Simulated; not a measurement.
ZrSi2 (C49 type, space group Cmcm)

```
CELL_PARAMETERS angstrom
      1.85222    -7.39608     0.00000
      1.85222     7.39608     0.00000
      0.00000     0.00000     3.67894
ATOMIC_POSITIONS crystal
  Si 0.94684 0.05316 0.75000
  Si 0.05316 0.94684 0.25000
  Si 0.24979 0.75021 0.75000
  Si 0.75021 0.24979 0.25000
  Zr 0.60537 0.39463 0.75000
  Zr 0.39463 0.60537 0.25000
```

This relaxed cell (volume V₀) is scaled evenly in all directions, its shape held. The atoms relax within the cell's symmetry.

The numbers are results of PBE (plane waves to 420 eV, PAW, scalar-relativistic), not measurements. k mesh 13×13×13 (Γ-centred), Fermi-Dirac smearing 0.05 eV. Energies are smeared free energies. Compression counts positive. With the shape held, the modulus is that of even scaling; a crystal free to change shape is softer. Relaxed ZrSi2 has the space group of a phase filed in the COD or a table of measured cells, and wasn't matched to it further. ZrSi2 is run without spin polarisation. ZrSi2 was relaxed with its symmetry unable to fall. The zero of ΔE is the relaxed starting cell. The last digit holds for this mesh only.

| V (Å³/atom) | ΔE (meV/atom) |
|---|---|
| 14.112 | 231.9 |
| 14.649 | 139.3 |
| 15.187 | 73.7 |
| 15.724 | withheld |
| 16.262 | 7.3 |
| 16.800 | 0.0 |
| 17.337 | 6.5 |
| 17.875 | 24.6 |
| 18.412 | 52.5 |
| 18.950 | 88.8 |
| 19.487 | 132.0 |

**Question.** Fit a third-order Birch-Murnaghan form (E₀, V₀, B₀, B₀′ free) to the given rows and predict ΔE at V = 15.724.

**Answer.** Least squares on the 10 given rows: ΔE = E₀ + (9V₀B₀/16)·y²·[2 + (B₀′ − 4)y], y = (V₀/V)^(2/3) − 1, with V₀ = 16.801 Å³/atom, B₀ = 127.6 GPa (160.2 GPa = 1 eV/Å³; the term in eV is multiplied by 1000), B₀′ = 4.21, E₀ = 0.06 meV/atom; root-mean-square residual 0.06 meV/atom. At 15.724 the fit gives 30.9 meV/atom; the calculation gives 30.8 meV/atom, so the interpolation is off by 0.1 (+0.3 %). For the pressure the fit gives 9.7 GPa against the computed 9.7 GPa.

(A scan under strain: stresses follow from slopes of the energy per volume, elastic moduli from its curvatures.)
